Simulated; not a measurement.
Field gradients at the nuclei in KAlH₆O₂F₆

The cell is a Materials Project structure (computed, not necessarily an observed phase).

Space group Pa-3 (No. 205); a = 8.5668 Å.

```
site  Wyckoff  site symmetry       x       y       z
   K       4a           .-3.  0.5000  0.5000  0.0000
  Al       4b           .-3.  0.5000  0.0000  0.0000
   H      24d              1  0.3618  0.8001  0.2009
   O       8c            .3.  0.3046  0.6954  0.1954
   F      24d              1  0.4512  0.9407  0.1972
```

One atom of each set is listed.

All values are calculated (DFT, r2SCAN, plane waves and PAW, scalar-relativistic, 500 eV cutoff, Γ-centred 3×3×3 k-points, Fermi–Dirac smearing 0.02 eV), not measured.

C_Q = eQV_zz/h, which is 24.18 MHz for Q = 1 b and V_zz = 10²¹ V/m²; η = (V_xx − V_yy)/V_zz. ν_Q = 3|C_Q|/[2I(2I − 1)].

⁴¹K: I = 3/2, Q = 73.40 mb; 27Al: I = 5/2, Q = 146.6 mb; H-2: I = 1, Q = 2.858 mb; ¹⁷O: I = 5/2, Q = -25.58 mb. Nuclear quadrupole moments: year-2017 set (Pyykkö).

```tsv
site	atoms	first shell	C_Q (MHz)	η	ν_Q (MHz)
K	4	6 F at 2.68 Å, 2 O at 2.90 Å	1.50	0.00	0.748
Al	4	6 F at 1.81 Å	0.529	0.00	0.079
H	24	1 O at 1.02 Å; also 1 F at 1.43 Å	0.138	0.19	0.207
O	8	3 H at 1.02 Å; also 1 K at 2.90 Å	8.09	0.00	1.21
```

An axis of threefold or higher order runs through K, Al and O, so V_zz lies along it and η is zero. At H V_zz points along its bond to O (within 1°).

F has no stable isotope with a ground-state quadrupole moment in the table, so these sites are left out.

With these PAW files V_zz is typically within 2 to 3 % of all-electron values, but misses above 10 % occur on Al.

Cost: the run behind this (64 atoms in its input) took 1.8 min on one thread of Arm Neoverse V2. Command: `dft run input.yaml --threads 1 --pin off --max-ram 2560MiB --backend cpu --events-out ev --progress --plain --runs-dir out`. The host was shared with other jobs. The program was a development build.
